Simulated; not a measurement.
The calculation used DFT PBE, scalar-relativistic, plane waves, PAW.

Plane waves to 420 eV, a k mesh through Γ of 4×4×6 on the computed 4-atom cell and Gaussian smearing (0.02 eV); no spin polarisation.

```
Na Ge N O
1.0
     4.71261   -5.08687    0.00000
     4.71261    5.08687    0.00000
    -4.39269    0.00000    4.72296
Na Ge N O
1 1 1 1
Cartesian
  7.0762 0.0000 2.0295
  0.0585 0.0000 0.0431
  -0.0488 0.0000 1.3224
  5.2065 0.0000 3.4533
```

Problem. Is this geometry at equilibrium? Which atom feels the largest force?

Solution. It isn't. Atom 3 (N) feels (-4.82, 0.00, 46.35) eV/Å, 46.600 eV/Å in size.

Problem. Give all forces and the stress.

Solution.
```
atom Fx Fy Fz
 Na1   0.145  0.000    0.244
 Ge2   0.488  0.000   -7.524
  N3  -4.824  0.000   46.349
  O4   4.190  0.000  -39.070
```
Stress (GPa, compression positive):
```
-0.91  0.00 -6.68
 0.00 -0.08  0.00
-6.68  0.00 77.96
```

The cell holds chains, and where no dispersion correction was added their binding is poorly described. Some atoms are far too close here, so the PAW spheres overlap strongly and the numbers are rough.

The PBE single point behind this (4 atoms in its input) took 30 s of wall time on one thread (processor not recorded). Launch command: `dft run input.yaml --threads 1 --pin off --max-ram 1331MiB --backend cpu --events-out ev --progress --plain --runs-dir out`. The program was a development build.
